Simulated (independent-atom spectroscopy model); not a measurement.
Line intensities are computed for a thin foil, without absorption or detector efficiency. Only a fixed set of main lines is modelled (Kα, Kβ; from Sc Lℓ, Lη, Lα, Lβ1-4,6,15, Lγ1-3; from Gd Mα and Mβ, which are rough), and Siegbahn partners within 80 eV are merged at their weighted mean. Lines under 0.5 % are left out. Conditions: 100 keV beam, spectrum up to 20 keV.

Task: Every element of the compound shows at least one peak. Which elements are present, and in what ratio?

| energy (keV) | relative intensity |
| --- | --- |
| 0.525 | 55.3 |
| 0.615 | 2.8 |
| 0.628 | 0.76 |
| 0.704 | 26.6 |
| 0.718 | 7.6 |
| 0.792 | 1.5 |
| 1.041 | 100.0 |
| 6.400 | 32.1 |
| 7.058 | 4.3 |

In this model the signal per atom, relative to the largest, is 0.574 for the peak at 0.525, 1.00 for the peak at 6.400, 0.779 for the peak at 1.041.

Result: Na₄FeO₃. Assignments: 0.525 O Kα1,2, 0.615 Fe Lℓ, 0.628 Fe Lη, 0.704 Fe Lα1,2, 0.718 Fe Lβ1, 0.792 Fe Lβ3,4, 1.041 Na Kα1,2, 6.400 Fe Kα1,2, 7.058 Fe Kβ1,3. Intensity over signal per atom gives O 55.3/0.574 ≈ 96, Fe 32.1/1.00 ≈ 32, Na 100.0/0.779 ≈ 130, in the ratio 3 : 1 : 4.
